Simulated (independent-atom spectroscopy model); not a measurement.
## X-ray fluorescence of CeSi₂Pt

Material: CeSi₂Pt, density 8.557 g/cm³ (from a cell in the Crystallography Open Database). Calculated with the Sherman equation for a thick sample under monochromatic light: primary fluorescence only, ideal detector. Only a fixed set of main lines is modelled (Kα, Kβ; from Sc Lℓ, Lη, Lα, Lβ1-4,6,15, Lγ1-3; from Gd Mα and Mβ, which are rough), and Siegbahn partners within 80 eV are merged at their weighted mean. Lines under 1 keV or 0.3 % are left out.

Input settings:

```yaml
task: "xrf"
elements: ["Ce", "Si", "Pt"]
counts: [1, 2, 1]
density: 8.557   # g/cm^3
photon_energy: 17.479   # keV
incidence_angle: 90   # deg
take_off_angle: 30   # deg
```

Conditions: 17.479 keV photons, incidence 90°, take-off 30° from the surface.

```
energy (keV)  assignment  relative intensity  depth (μm)
       2.050    Pt Mα1,2                 1.7        0.32
       2.127       Pt Mβ                0.92        0.34
       4.838    Ce Lα1,2                 4.4         1.1
       5.263      Ce Lβ1                 3.2         1.3
       5.276      Ce Lβ4                0.67         1.4
       5.363      Ce Lβ3                 1.1         1.4
       5.613   Ce Lβ2,15                 1.0         1.6
       6.054      Ce Lγ1                0.53         1.4
       6.335    Ce Lγ2,3                0.39         1.3
       8.266       Pt Lℓ                 4.1         2.3
       9.362      Pt Lα2                11.1         3.0
       9.443      Pt Lα1               100.0         3.0
       9.975       Pt Lη                 1.9         3.4
      10.840      Pt Lβ6                 1.8         4.0
      10.854      Pt Lβ4                 8.0         4.0
      11.071      Pt Lβ1                88.2         4.2
      11.235      Pt Lβ3                10.0         4.3
      11.248   Pt Lβ2,15                29.3         4.3
      12.942      Pt Lγ1                16.3         4.0
      13.273      Pt Lγ2                 2.1         4.2
      13.361      Pt Lγ3                 2.2         3.6
```

The depth is the 1/e sampling depth of each line in this geometry.

No peak is listed for Si: its lines are not excited, lie outside the range or fall under the cut.
